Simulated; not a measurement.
Input and command of a calculation (plane waves; scalar-relativistic PAW potentials unless the input names others):

```yaml
crystal:
  lattice:
    - [-3.9379328126, 3.9944739659, 0.0]
    - [0.0, 3.9944739659, -4.0811046502]
    - [-3.9379328126, 0.0, -4.0811046502]
  atoms:
    - { symbol: Zn, position: [0.5, 0.5, 0.5] }
    - { symbol: Zn, position: [0.0, 0.0, 0.0] }
    - { symbol: Au, position: [0.0, 0.5, 0.0] }
    - { symbol: Au, position: [0.5, 0.0, 0.5] }
    - { symbol: Au, position: [0.5, 0.5, 0.0] }
    - { symbol: Pt, position: [0.0, 0.0, 0.5] }
    - { symbol: Pt, position: [0.5, 0.0, 0.0] }
    - { symbol: Pt, position: [0.0, 0.5, 0.5] }
basis:
  ecutwfc: 420
kpoints:
  mp_grid: { grid: [8, 8, 8] }
hamiltonian:
  xc: pbe
scf:
  occupations: { method: gaussian, width: 0.1 }
  max_iter: 80
output:
  forces: true
  eigenvalues: true
  stress: true
total_charge: 10
```

```bash
dft run input.yaml --threads 1 --pin off --max-ram 2560MiB --backend cpu --events-out ev --progress --plain --runs-dir out
```

Abridged log:
```
Basis set: ecut = 420 eV, 2525 PW (Γ), exchange–correlation on 80×80×80 points (8 copies of the dense FFT grid, shifted against one another)
Bands: 75, of which v1, the nominal top of the filled ones, is band 63 counted from 1 (62 counted from 0)
Symmetry: 8 space group operations
k-points: 95 of 512
SCF iter   1: F=—  HF=-83875.515608 eV  |F-HF|=—  |Δ(HF+E_count)|=         —  Δρ=3.45e-1  dr2=1.36e2  ethr=1.77e-3  ⟨swp⟩=5.0  Hψ=24198  notcnv=0  defer=231
SCF iter   2: F=—  HF=-83835.504569 eV  |F-HF|=—  |Δ(HF+E_count)|=    4.00e1  Δρ=1.22e-1  dr2=1.82e1  ethr=1.77e-3  ⟨swp⟩=3.0  Hψ=19411  notcnv=0  defer=408
SCF iter   3: F=—  HF=-83829.902665 eV  |F-HF|=—  |Δ(HF+E_count)|=    5.60e0  Δρ=4.18e-2  dr2=2.56e0  ethr=1.77e-3  ⟨swp⟩=2.6  Hψ=15181  notcnv=0  defer=422
SCF iter   4: F=—  HF=-83830.137759 eV  |F-HF|=—  |Δ(HF+E_count)|=   2.35e-1  Δρ=2.05e-2  dr2=3.20e-1  ethr=1.77e-3  ⟨swp⟩=2.0  Hψ=11427  notcnv=0  defer=430
SCF iter   5: F=—  HF=-83830.311952 eV  |F-HF|=—  |Δ(HF+E_count)|=   1.74e-1  Δρ=6.12e-3  dr2=6.79e-2  ethr=2.56e-4  ⟨swp⟩=2.0  Hψ=12581  notcnv=0  defer=424
SCF iter   6: F=—  HF=-83830.314102 eV  |F-HF|=—  |Δ(HF+E_count)|=   2.15e-3  Δρ=5.30e-3  dr2=3.00e-2  ethr=5.43e-5  ⟨swp⟩=2.0  Hψ=10574  notcnv=0  defer=424
SCF iter   7: F=—  HF=-83830.312583 eV  |F-HF|=—  |Δ(HF+E_count)|=   1.52e-3  Δρ=1.98e-3  dr2=5.66e-3  ethr=2.40e-5  ⟨swp⟩=1.0  Hψ=7706  notcnv=0  defer=424
SCF iter   8: F=—  HF=-83830.311803 eV  |F-HF|=—  |Δ(HF+E_count)|=   7.80e-4  Δρ=3.99e-4  dr2=2.84e-4  ethr=4.53e-6  ⟨swp⟩=2.0  Hψ=9167  notcnv=0  defer=424
SCF iter   9: F=—  HF=-83830.311807 eV  |F-HF|=—  |Δ(HF+E_count)|=   3.97e-6  Δρ=2.61e-4  dr2=7.31e-5  ethr=2.27e-7  ⟨swp⟩=2.1  Hψ=10637  notcnv=0  defer=424
SCF iter  10: F=—  HF=-83830.311810 eV  |F-HF|=—  |Δ(HF+E_count)|=   2.91e-6  Δρ=4.41e-5  dr2=2.92e-6  ethr=5.85e-8  ⟨swp⟩=2.2  Hψ=8617  notcnv=0  defer=424
SCF iter  11: F=—  HF=-83830.311810 eV  |F-HF|=—  |Δ(HF+E_count)|=   6.50e-8  Δρ=1.72e-5  dr2=3.32e-7  ethr=2.34e-9  ⟨swp⟩=2.0  Hψ=10290  notcnv=0  defer=424
SCF iter  12: F=-83830.311810 eV  HF=-83830.311810 eV  |F-HF|=1.09e-8  |Δ(HF+E_count)|=   3.47e-8  Δρ=6.67e-6  dr2=6.41e-8  ethr=8.00e-11  ⟨swp⟩=10.2  Hψ=28824  notcnv=0
SCF 1 converged in 12 iterations: F = -83830.311810 eV  dr2 = 6.41e-8
SCF converged after 12 iterations
Free energy (F): -83830.311810 eV
Harris-Foulkes:  -83830.311810 eV  (|F-HF|=1.09e-8)
Internal energy: -83830.252731 eV  (E = F + TS)
E sigma→0 (E₀):  -83830.282271 eV
Entropy (-TS):   -0.059079 eV (-7.385 meV/atom)
Fermi energy:    16.188399 eV
--- Forces (eV/Å), atoms counted from 1 ---
  atom   1  Zn     0.00000000     0.00000000     0.00000000
  atom   2  Zn     0.00000000     0.00000000     0.00000000
  atom   3  Au     0.00000000     0.00000000     0.00000000
  atom   4  Au     0.00000000     0.00000000     0.00000000
  atom   5  Au     0.00000000     0.00000000     0.00000000
  atom   6  Pt     0.00000000     0.00000000     0.00000000
  atom   7  Pt     0.00000000     0.00000000     0.00000000
  atom   8  Pt     0.00000000     0.00000000     0.00000000
--- Stress (GPa, compression-positive) ---
       -2.795525       0.000000       0.000000
        0.000000      -6.230882       0.000000
        0.000000       0.000000      -9.674541
  P = ⅓ Tr σ = -6.2336 GPa (-62.336 kbar)
```

**Question.** Find the fault.

**Answer.** The fault is a net charge on a solid that should be neutral, 10 electrons a cell too few, offset by a uniform background, so that energy and pressure hang on that convention (total_charge: not typed → 10, the first being the value of the sound run). Setting it back cures it. The run converged all the same, with a total energy on another zero, pressure -6.23 GPa (with the neutralising background of the charged cell), largest force 0.000 eV/Å, no gap on the mesh, so convergence alone doesn't show that an input is right. A reference run on usual settings, whose relaxation ended at this geometry, converged, and the end of its own relaxation has pressure -0.02 GPa, largest force 0.000 eV/Å, no gap on the mesh.

Time: 82 s on 1 thread of Arm Neoverse V1, on a shared host, peak memory 0.84 GiB.